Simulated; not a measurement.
# SnS2 (CdI2 type): map of one atom of the cell

SnS2 (CdI2 type)

```xyz
6
Lattice="7.3389 0.0000 0.0000 -1.8347 3.1778 0.0000 0.0000 0.0000 5.8076" Properties=species:S:1:pos:R:3 pbc="T T T"
Sn     0.0000     0.0000     0.0000
Sn     3.6695     0.0000     0.0000
S      0.0000     2.1186     1.4783
S      3.6695     2.1186     1.4783
S      1.8347     1.0593     4.3293
S      5.5042     1.0593     4.3293
```

In this cell atom 1 (Sn, nearest neighbour S at 2.583 Å; its periodic images, 3.7 Å or more away, move with it) is moved by u·(1.000, 0.000, 0.000) + v·(0.000, 0.000, 1.000); the rest is frozen.

Computed with PBE-D3(BJ) (plane waves to 420 eV, PAW, scalar-relativistic). k mesh 4×8×5 (Γ-centred), Fermi-Dirac smearing 0.05 eV. E stands for the smeared free energy. Points where atoms come too close for the PAW data are left out (x in tables, blank in figures). As the smearing reaches across the gap at some points, energies and forces of such displacements shift with the k mesh and the smearing. Fu and Fv are the components of the force on the atom. SnS2 was relaxed with its symmetry unable to fall. The PAW data are the program's earlier set. ΔE is measured from the undisplaced structure. Axes are in Å.

ΔE (meV/cell), with u across and v down:

```csv
v \ u,-0.650,-0.325,0.000,0.325,0.650
-0.650,x,3735,2279,3202,x
-0.325,4175,1546,621,1227,3699
0.000,2589,602,0,602,2589
0.325,3699,1227,621,1546,4175
0.650,x,3202,2279,3735,x
```

Fv (eV/Å), with u across and v down:

```tsv
v \ u	-0.650	-0.325	0.000	0.325	0.650
-0.650	x	7.83	6.08	7.50	x
-0.325	8.72	5.17	3.72	4.24	7.54
0.000	0.81	0.50	0.00	-0.50	-0.81
0.325	-7.54	-4.24	-3.72	-5.17	-8.72
0.650	x	-7.50	-6.08	-7.83	x
```

Derived quantities:

```
Item                                                      Value
------------------------  -------------------------------------
Lowest place on the grid  u = 0.000 Å, v = 0.000 Å (0 meV/cell)
```

(A displaced cell: forces are minus the slopes of the energy, force constants its curvatures, and phonons follow from these.)
